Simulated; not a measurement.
The relaxed structure here is a generated cell of CrI3: the first start was made by placing the elements on the sites of a structure type, and the end was not matched to a known phase here, so it may be hypothetical. Known forms of CrI3 include space group No. 148.

The end point of a relaxation of CrI3. The numbers are results of r2SCAN (plane waves to 500 eV, PAW, scalar-relativistic), not measurements.

```xyz
4
Lattice="-3.3189 3.3189 3.3189 3.3189 -3.3189 3.3189 3.3189 3.3189 -3.3189" Properties=species:S:1:pos:R:3 pbc="T T T"
I      3.3189     0.0000     0.0000
I      0.0000     0.0000     3.3189
I      0.0000     3.3189     0.0000
Cr     0.0000     0.0000     0.0000
```

Q: Find the space group and the Wyckoff positions (tolerance 0.01 Å).

A: Space group Im-3m (No. 229); a = b = c = 6.638 Å, α = β = γ = 90.00°

| atom | site | symmetry | x | y | z |
|---|---|---|---|---|---|
| I | 6b | 4/mm.m | 0.0000 | 0.0000 | 0.5000 |
| Cr | 2a | m-3m | 0.0000 | 0.0000 | 0.0000 |

This is the AFLOW prototype A3B_cI8_229_b_a (as in H3S).

Q: Give the shortest distances between elements (the closest pairs, up to four, under 3.6 Å).

A: Cr–I 3.32 Å; I–I 3.32 Å.

The volume per atom is 36.56 Å³ and the density is 4.91 g/cm³. The band gap is no gap (metallic). The density of states at the Fermi level is about 0.41 states/eV/atom (0.05 eV Fermi–Dirac broadening, 10×10×10 k-mesh) and the magnetic moment is net 1.20 μB/atom, ferromagnetic.

Spin state reached: ferromagnetic (net 1.20 μB/atom), from parallel starting moments; other spin orders were not run from this start.

The run could not lose the symmetry of its start, so the end can be a saddle point.

All atoms sit on sites fixed by symmetry, so only the cell could relax.
